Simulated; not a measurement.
Input file for the program:

Input:
```yaml
crystal:
  lattice:
    - [3.2948908803, -2.0362946216, 0.0]
    - [3.2948908803, 2.0362946216, 0.0]
    - [0.0, 0.0, 8.0919424965]
  atoms:
    - { symbol: Cl, position: [0.8755389117, 0.1244610883, 0.6088810658] }
    - { symbol: Cl, position: [0.1244610883, 0.8755389117, 0.3911189342] }
    - { symbol: Cl, position: [0.6244610883, 0.3755389117, 0.1088810658] }
    - { symbol: Cl, position: [0.3755389117, 0.6244610883, 0.8911189342] }
kpoints:
  mp_grid: { grid: [8, 8, 4] }
basis: { xc_grid: 2 }
hamiltonian:
  xc: pbe
  dispersion: d3bj
  pseudopotentials: { kind: paw }
scf:
  occupations: { method: gaussian, width: 0.01 }
relax:
  f_tol: 0.01
  max_steps: 60
  cell: { stress_tol: 0.008 }
output: { eigenvalues: true }
```

Output (shortened):

```
Pseudopotential: Cl, paw, valence charge 7
Functional definition: PBE
Crystal: 4 atoms, lattice volume = 108.584 Å³
Basis set: ecut = 420 eV, 2135 PW (Γ), exchange–correlation on 54×54×120 points (8 copies of the dense FFT grid, shifted against one another)
Bands: 18, of which v1, the nominal top of the filled ones, is band 14 counted from 1 (13 counted from 0)
Symmetry: 8 space group operations
Space group: Cmce (ITA 64), of the structure as read, at distance tolerance 4.8e-5 Å
k-points: 63 of 256
SCF iter   1: F=—  HF=-4318.557993 eV  |F-HF|=—  |Δ(HF+E_count)|=         —  Δρ=1.53e-3  dr2=1.25e-3  ethr=1.77e-3  ⟨swp⟩=6.7  Hψ=6488  notcnv=0
preconditioner: auto → Resta (q_TF=auto, 2.177 Å⁻¹)
SCF iter   2: F=—  HF=-4318.559049 eV  |F-HF|=—  |Δ(HF+E_count)|=   1.06e-3  Δρ=8.87e-4  dr2=4.96e-4  ethr=4.47e-6  ⟨swp⟩=2.7  Hψ=2784  notcnv=0
SCF iter   3: F=—  HF=-4318.559069 eV  |F-HF|=—  |Δ(HF+E_count)|=   1.95e-5  Δρ=2.34e-4  dr2=5.82e-5  ethr=1.77e-6  ⟨swp⟩=2.0  Hψ=2269  notcnv=0
SCF iter   4: F=—  HF=-4318.559055 eV  |F-HF|=—  |Δ(HF+E_count)|=   1.36e-5  Δρ=9.76e-5  dr2=8.08e-6  ethr=2.08e-7  ⟨swp⟩=2.2  Hψ=1968  notcnv=0
SCF iter   5: F=—  HF=-4318.559055 eV  |F-HF|=—  |Δ(HF+E_count)|=   3.79e-7  Δρ=1.63e-5  dr2=3.43e-7  ethr=2.88e-8  ⟨swp⟩=3.0  Hψ=2358  notcnv=0
SCF iter   6: F=-4318.559055 eV  HF=-4318.559055 eV  |F-HF|=7.04e-9  |Δ(HF+E_count)|=   3.83e-7  Δρ=6.18e-6  dr2=3.74e-8  ethr=3.57e-10  ⟨swp⟩=5.1  Hψ=4927  notcnv=0
SCF 1 converged in 6 iterations: F = -4318.559055 eV  dr2 = 3.74e-8
relax step   1: F+E_penalty+E_count = -4318.55905506 eV  Δ(F+E_penalty+E_count) = +0.000e0 eV  max|allowed force component| = 3.848e-3 eV/Å  Δτ_max = 0.0000 Å  P = -0.010 GPa  Ω = 108.584 Å³  (6 SCF iters, dr2 threshold 1.00e-7 eV, accepted)
Crystal: 4 atoms, lattice volume = 108.582 Å³
iter 1 solved again at ethr=1.14e-9 eV; its pass at ethr=3.10e-3 eV (dr2=3.18e-7 eV) is discarded
SCF iter   1: F=—  HF=-4318.559053 eV  |F-HF|=—  |Δ(HF+E_count)|=         —  Δρ=1.69e-5  dr2=2.75e-7  ethr=1.14e-9  ⟨swp⟩=3.0  Hψ=7355  notcnv=0
preconditioner: auto → Resta (q_TF=auto, 2.177 Å⁻¹)
SCF iter   2: F=—  HF=-4318.559057 eV  |F-HF|=—  |Δ(HF+E_count)|=   4.53e-6  Δρ=8.21e-6  dr2=6.49e-8  ethr=9.84e-10  ⟨swp⟩=2.0  Hψ=1922  notcnv=0
SCF iter   3: F=—  HF=-4318.559057 eV  |F-HF|=—  |Δ(HF+E_count)|=   1.31e-8  Δρ=1.23e-6  dr2=2.01e-9  ethr=2.32e-10  ⟨swp⟩=2.3  Hψ=2024  notcnv=0
iter 4 did not close the SCF: its close was put off for the readings that it lacked (scf_convergence_deferred on its scf_iter line)
SCF iter   4: F=-4318.559057 eV  HF=-4318.559057 eV  |F-HF|=1.30e-10  |Δ(HF+E_count)|=   1.21e-9  Δρ=3.22e-7  dr2=1.73e-10  ethr=7.16e-12  ⟨swp⟩=2.2  Hψ=1977  notcnv=0
iter 5 did not close the SCF: its close was put off for the readings that it lacked (scf_convergence_deferred on its scf_iter line)
SCF iter   5: F=-4318.559057 eV  HF=-4318.559057 eV  |F-HF|=6.37e-12  |Δ(HF+E_count)|=  1.57e-10  Δρ=7.07e-8  dr2=6.07e-12  ethr=1.00e-12  ⟨swp⟩=2.5  Hψ=1948  notcnv=0
SCF iter   6: F=-4318.559057 eV  HF=-4318.559057 eV  |F-HF|=9.09e-13  |Δ(HF+E_count)|=  6.37e-12  Δρ=1.21e-8  dr2=1.39e-13  ethr=1.00e-12  ⟨swp⟩=1.3  Hψ=2642  notcnv=0
SCF 2 converged in 6 iterations: F = -4318.559057 eV  dr2 = 1.39e-13
relax step   2: F+E_penalty+E_count = -4318.55905734 eV  Δ(F+E_penalty+E_count) = -2.284e-6 eV  max|allowed force component| = 4.526e-4 eV/Å  Δτ_max = 0.0001 Å  P = +0.000 GPa  Ω = 108.582 Å³  energy of the carried Pulay correction = -8.429e-9 eV  (6 SCF …
Crystal: 4 atoms, lattice volume = 108.582 Å³
iter 1 solved again at ethr=5.55e-7 eV; its pass at ethr=3.10e-3 eV (dr2=1.55e-4 eV) is discarded
SCF iter   1: F=—  HF=-4318.559052 eV  |F-HF|=—  |Δ(HF+E_count)|=         —  Δρ=4.67e-7  dr2=2.62e-10  ethr=5.55e-7  ⟨swp⟩=3.0  Hψ=9752  notcnv=0
preconditioner: auto → Resta (q_TF=auto, 2.177 Å⁻¹)
SCF iter   2: F=—  HF=-4318.559057 eV  |F-HF|=—  |Δ(HF+E_count)|=   5.00e-6  Δρ=2.66e-7  dr2=9.87e-11  ethr=1.00e-12  ⟨swp⟩=4.0  Hψ=3223  notcnv=0
SCF iter   3: F=—  HF=-4318.559057 eV  |F-HF|=—  |Δ(HF+E_count)|=  1.46e-11  Δρ=1.67e-7  dr2=3.49e-11  ethr=1.00e-12  ⟨swp⟩=1.0  Hψ=1134  notcnv=0
SCF iter   4: F=—  HF=-4318.559057 eV  |F-HF|=—  |Δ(HF+E_count)|=  5.46e-12  Δρ=9.37e-8  dr2=9.83e-12  ethr=1.00e-12  ⟨swp⟩=1.0  Hψ=1134  notcnv=0
SCF iter   5: F=—  HF=-4318.559057 eV  |F-HF|=—  |Δ(HF+E_count)|=  9.09e-13  Δρ=3.87e-8  dr2=1.69e-12  ethr=1.00e-12  ⟨swp⟩=1.0  Hψ=1134  notcnv=0
iter 6 did not close the SCF: its close was put off for the readings that it lacked (scf_convergence_deferred on its scf_iter line)
SCF iter   6: F=-4318.559057 eV  HF=-4318.559057 eV  |F-HF|=9.09e-13  |Δ(HF+E_count)|=  1.82e-12  Δρ=2.59e-8  dr2=8.14e-13  ethr=1.00e-12  ⟨swp⟩=1.0  Hψ=1134  notcnv=0
iter 7 did not close the SCF: its close was put off for the readings that it lacked (scf_convergence_deferred on its scf_iter line)
SCF iter   7: F=-4318.559057 eV  HF=-4318.559057 eV  |F-HF|=9.09e-13  |Δ(HF+E_count)|=  9.09e-13  Δρ=1.64e-8  dr2=3.22e-13  ethr=1.00e-12  ⟨swp⟩=1.0  Hψ=1134  notcnv=0
iter 8 did not close the SCF: its close was put off for the readings that it lacked (scf_convergence_deferred on its scf_iter line)
SCF iter   8: F=-4318.559057 eV  HF=-4318.559057 eV  |F-HF|=1.82e-12  |Δ(HF+E_count)|=    0.00e0  Δρ=6.86e-9  dr2=5.94e-14  ethr=1.00e-12  ⟨swp⟩=1.0  Hψ=1134  notcnv=0
iter 9 did not close the SCF: its close was put off for the readings that it lacked (scf_convergence_deferred on its scf_iter line)
SCF iter   9: F=-4318.559057 eV  HF=-4318.559057 eV  |F-HF|=9.09e-13  |Δ(HF+E_count)|=  9.09e-13  Δρ=4.35e-9  dr2=2.32e-14  ethr=1.00e-12  ⟨swp⟩=1.0  Hψ=1134  notcnv=0
SCF iter  10: F=-4318.559057 eV  HF=-4318.559057 eV  |F-HF|=0.00e0  |Δ(HF+E_count)|=  9.09e-13  Δρ=1.06e-10  dr2=7.38e-18  ethr=1.00e-12  ⟨swp⟩=3.0  Hψ=3780  notcnv=0
SCF 3 converged in 10 iterations: F = -4318.559057 eV  dr2 = 7.38e-18
relax step   3: F+E_penalty+E_count = -4318.55905735 eV  Δ(F+E_penalty+E_count) = -5.996e-9 eV  max|allowed force component| = 4.522e-4 eV/Å  Δτ_max = 0.0000 Å  P = +0.000 GPa  Ω = 108.582 Å³  stress off target by 4.21e-3 GPa  SCF on the basis re-selected at …
basis re-selected at this cell: Δ(F+E_penalty+E_count) = -5.996e-9 eV, ΔP = +0.000 GPa vs the last step
the relaxation is at rest under the 8 symmetry operations that the run kept from its start: a minimum is not shown …
SCF converged after 10 iterations
Stability not checked: this state was not tested for a lower state beside it, because too few of the mixer's solves of this state at the end of the SCF gave a …
Free energy (F): -4318.559057 eV
Harris-Foulkes:  -4318.559057 eV  (|F-HF|=0.00e0)
Internal energy: -4318.559057 eV  (E = F + TS)
E sigma→0 (E₀):  -4318.559057 eV
Fermi energy:    2.164774 eV
--- Per-component energies (eV) ---
  E_band       = -134.428698
  E_kinetic    = 638.863652
  E_local      = -1067.019979  (includes V_loc(G=0)·N_el)
  E_nonlocal   = 114.717015
  E_hartree    = 324.065802
  E_xc         = -424.895211
  E_vxc        = -483.169045  (∫ρ·V_xc dr)
  E_paw        = -2635.662521  (= ΣΔE_a)
  E_vpaw       = 14.047687  (= ΣTr[D̂ρ^β])
  E_aug_tail   = 0.000367  (compensation charges beyond the density's cutoff)
  E_ewald      = -1267.975961
  E_disp       = -0.652222  (pairwise vdW)
  E_smearing   =  0.000000  (= −TS)
  E_closure    =  0.000000  (closes the sum)
  Σ components = -4318.559057   (vs F -4318.559057, Δ=0.00e0)
  [band-id]    e_kinetic+e_local+e_nonlocal+2·e_hartree+e_vxc+e_vpaw+e_augmentation_tail = -134.428698   (vs E_band -134.428698, Δ=-2.45e-8)
--- Forces (eV/Å), atoms counted from 1 ---
  atom   1  Cl     0.00000000    -0.00029376    -0.00045225
  atom   2  Cl     0.00000000     0.00029376     0.00045225
  atom   3  Cl     0.00000000     0.00029376    -0.00045225
  atom   4  Cl     0.00000000    -0.00029376     0.00045225
  max |Σ_I F_I| component: 6.94e-18 eV/Å
--- Stress (GPa, compression-positive) ---
        0.004210       0.000000       0.000000
        0.000000      -0.003220       0.000000
        0.000000       0.000000      -0.000423
  P = ⅓ Tr σ = 0.0002 GPa (0.002 kbar)
--- Band table (eV; the first three rows and the last of 63) ---
  k-point 0: bands = ["-15.6587", "-15.2982", "-11.9746", "-11.0128", "-4.6167", "-3.2341", "-1.5393", "-1.3989", "-1.3000", "-1.1246", "0.0785", "0.6960", "0.8572", "1.0673", "3.2622", "4.1169", "7.9006", "8.2159"]
  k-point 1: bands = ["-15.6128", "-15.3595", "-11.8353", "-11.1587", "-4.4345", "-3.4828", "-1.4532", "-1.2884", "-1.2764", "-1.1526", "0.0688", "0.5478", "0.8905", "1.0388", "3.3536", "3.9506", "8.0676", "8.3353"]
  k-point 2: bands = ["-15.4937", "-15.4937", "-11.5003", "-11.5003", "-3.9848", "-3.9848", "-1.2839", "-1.2839", "-1.2167", "-1.2167", "0.2339", "0.2339", "0.9670", "0.9670", "3.6168", "3.6168", "8.3401", "8.3401"]
  k-point 62: bands = ["-15.3137", "-15.3137", "-11.3838", "-11.3838", "-3.9416", "-3.9416", "-2.6770", "-2.6770", "-1.5373", "-1.5373", "0.1468", "0.1468", "0.3250", "0.3250", "3.5731", "3.5731", "10.0300", "10.0300"]
--- Relaxed structure (2 steps of the walk, 2 accepted, 1 SCFs on fresh bases) ---
  F+E_penalty+E_count = -4318.55905735 eV   max|allowed force component| = 4.522e-4 eV/Å   (the final SCF, on the basis selected at the relaxed cell)
  cell:  # Å, volume = 108.5820 Å³
    - [3.295488987665694, -2.0360090597457243, 0.0]
    - [3.295488987665694, 2.0360090597457243, 0.0]
    - [0.0, 0.0, 8.091485038481865]
  atoms:
    - { symbol: Cl, position: [0.8755421787795354, 0.1244578212204645, 0.6088750437508164] }
    - { symbol: Cl, position: [0.1244578212204645, 0.8755421787795354, 0.3911249562491835] }
    - { symbol: Cl, position: [0.6244578212204647, 0.37554217877953555, 0.1088750437508165] }
    - { symbol: Cl, position: [0.37554217877953555, 0.6244578212204647, 0.8911249562491836] }
```

Cost: about 21 core-seconds (a rough figure) on shared cores.

The cell was relaxed with PBE+D3(BJ) under the symmetry of its start. The substance is a gas or liquid at ambient conditions; this is its low-temperature solid.

Potentials: the later of the program's two PAW sets.

The program is a plane-wave DFT code.
